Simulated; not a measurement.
CuC6:
```
CELL_PARAMETERS angstrom
      4.30776     0.00000     0.00000
     -2.15388     3.73063     0.00000
      0.00000     0.00000     3.61306
ATOMIC_POSITIONS crystal
  C  0.33606 0.33606 0.00000
  C  0.33606 0.00000 0.00000
  C  0.66394 0.00000 0.00000
  C  0.66394 0.66394 0.00000
  C  0.00000 0.66394 0.00000
  C  0.00000 0.33606 0.00000
  Cu 0.00000 0.00000 0.50000
```

Relaxed with LDA. Special points in fractions of this cell's reciprocal vectors: Γ (0.000, 0.000, 0.000); M (0.500, 0.000, 0.000); K (0.333, 0.333, 0.000); A (0.000, 0.000, 0.500); L (0.500, 0.000, 0.500); H (0.333, 0.333, 0.500).

Question: List the band energies nearest the Fermi level at these points for the unnamed program at the LDA level (PAW).

Answer: In eV from the Fermi level; about four levels below and three above (degenerate sets whole), none deeper than 8.9 eV; points with the same levels are listed once.

| k | below | above |
|---|---|---|
| Γ | -3.36 -3.36 -1.46 -1.46 -0.20 | 0.40 0.40 6.07 6.07 |
| M | -3.60 -3.45 -2.49 -1.47 | 0.09 1.34 2.22 |
| K | -3.58 -3.58 -2.45 -2.45 | 1.67 3.08 3.08 |
| A | -3.24 -3.24 -1.22 -1.22 | 4.01 6.53 6.53 |
| L | -3.72 -3.13 -3.03 -0.50 | 3.67 4.44 5.31 |
| H | -3.85 -3.85 -3.77 -3.07 -3.07 | 1.91 2.73 2.73 |

Space group P6/mmm. The start of the workflow was typed in or built on a structure type; neither database checked (COD, Materials Project) lists it. Whether it is the stable phase at ambient conditions was not checked. The LDA relaxation kept the symmetry of its start. At this level the phase is mechanically unstable. No spin polarisation was allowed. The volume moved by -25 % from the start of the relaxation. Its formation energy is positive at this level, so the cell may be metastable or incomplete. The program gave a warning on the electronic state, which may not be the lowest.

Potentials: the earlier of the program's two PAW sets. The files were generated under PBE; for other functionals the program regenerates the frozen cores, and for LDA and PBEsol the local potential too.
